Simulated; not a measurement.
What does the program print for the nuclei with this input?

The cell is a structure deposited in the COD, ions relaxed with PBE at fixed cell.

```yaml
crystal:
  lattice:
    - [11.269, 0.0, 0.0]
    - [0.0, 3.9717, 0.0]
    - [0.0, 0.0, 11.129]
  atoms:
    - { symbol: Bi, position: [0.0103437295, 0.25, 0.6750628712] }
    - { symbol: Bi, position: [0.4896562705, 0.75, 0.1750628712] }
    - { symbol: Bi, position: [0.5103437295, 0.25, 0.8249371288] }
    - { symbol: Bi, position: [0.9896562705, 0.75, 0.3249371288] }
    - { symbol: Bi, position: [0.3367732289, 0.25, 0.4680148528] }
    - { symbol: Bi, position: [0.1632267711, 0.75, 0.9680148528] }
    - { symbol: Bi, position: [0.8367732289, 0.25, 0.0319851472] }
    - { symbol: Bi, position: [0.6632267711, 0.75, 0.5319851472] }
    - { symbol: S, position: [0.0500051045, 0.25, 0.1293452092] }
    - { symbol: S, position: [0.4499948955, 0.75, 0.6293452092] }
    - { symbol: S, position: [0.5500051045, 0.25, 0.3706547908] }
    - { symbol: S, position: [0.9499948955, 0.75, 0.8706547908] }
    - { symbol: S, position: [0.3774065098, 0.25, 0.0564080098] }
    - { symbol: S, position: [0.1225934902, 0.75, 0.5564080098] }
    - { symbol: S, position: [0.8774065098, 0.25, 0.4435919902] }
    - { symbol: S, position: [0.6225934902, 0.75, 0.9435919902] }
    - { symbol: S, position: [0.2165072836, 0.25, 0.80639182] }
    - { symbol: S, position: [0.2834927164, 0.75, 0.30639182] }
    - { symbol: S, position: [0.7165072836, 0.25, 0.69360818] }
    - { symbol: S, position: [0.7834927164, 0.75, 0.19360818] }
kpoints:
  mp_grid: { grid: [3, 7, 3] }
scf:
  occupations: { method: fermi_dirac, width: 0.02 }
hamiltonian:
  xc: r2scan
  pseudopotentials: { kind: paw }
output:
  forces: true
  stress: true
  populations: true
  efg:
    quadrupole_moments_barn: { Bi: -0.516, S: -0.0694 }
    contact_densities: true
  write_density: true
  write_potential: true
  elf: true
  volumetric_format: npy
```

```sh
dft run input.yaml --threads 2 --pin off --max-ram 5120MiB --backend cpu --events-out ev --progress --plain --runs-dir out
```

Of the output, the block on the nuclei alone is shown; the set-up, the SCF iterations, energies, forces and stress are cut. One atom of each set with nearly equal values is shown.

```
--- PAW observables at the nuclei: V_zz in 10²¹ V/m², potentials from the cell's mean, atoms counted from 1 ---
  atom   1  Bi V_zz =    +7.430486   η = 0.8587   by run symmetry: allowed   C_q = -92.7089 MHz
            electrostatic potential = -17827.907805 V   contact ρ = 17899171.208076 e/Å³
  atom   5  Bi V_zz =   -20.323375   η = 0.0904   by run symmetry: allowed   C_q = +253.5712 MHz
            electrostatic potential = -17827.923574 V   contact ρ = 17899136.419654 e/Å³
  atom   9  S  V_zz =    +4.203764   η = 0.9241   by run symmetry: allowed   C_q = -7.0543 MHz
            electrostatic potential = -1635.663933 V   contact ρ = 19740.504520 e/Å³
  atom  13  S  V_zz =    -8.508147   η = 0.1176   by run symmetry: allowed   C_q = +14.2774 MHz
            electrostatic potential = -1635.811382 V   contact ρ = 19740.704242 e/Å³
  atom  17  S  V_zz =    -2.525011   η = 0.0593   by run symmetry: allowed   C_q = +4.2372 MHz
            electrostatic potential = -1635.702601 V   contact ρ = 19741.209429 e/Å³
```

The run took 2 min of wall time (3.8 min of CPU time) and 2.4 GiB at its peak, on 2 threads of Intel Xeon Processor @ 2.50GHz (Skylake/Cascade Lake) (x86_64; 62 cores open to the job, memory cap 5.0 GiB, no GPU), a shared host with a load of 0.7 a core.

Spin–orbit coupling is left out, which by the program's warning shifts gradients at and beside heavy atoms such as Bi by some per cent, and by up to a factor of two.
